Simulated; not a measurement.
Given:

TiPbO₃:
Space group Pm-3m (No. 221); a = 3.884 Å, b = 3.884 Å, c = 3.884 Å, α = 90.00°, β = 90.00°, γ = 90.00°

| atom | site | symmetry | x | y | z |
|---|---|---|---|---|---|
| Pb | 1a | m-3m | 0.0000 | 0.0000 | 0.0000 |
| Ti | 1b | m-3m | 0.5000 | 0.5000 | 0.5000 |
| O | 3c | 4/mm.m | 0.0000 | 0.5000 | 0.5000 |

This is the LDA-relaxed structure.

All from DFT-LDA with PAW potentials, unless another level is named. Predict the highest zone-centre frequency (without LO–TO term).

504 cm^-1.

Predict the Poisson's ratio.

0.28.

This is a known high-temperature phase of the composition, computed here at zero pressure and temperature. The cell was relaxed with LDA under the symmetry of its start. At this level the phase is dynamically unstable (imaginary phonons). No spin polarisation was allowed. Scalar-relativistic: spin–orbit coupling is off unless named, which matters more the heavier the elements.

Potentials: the later of the program's two PAW sets.
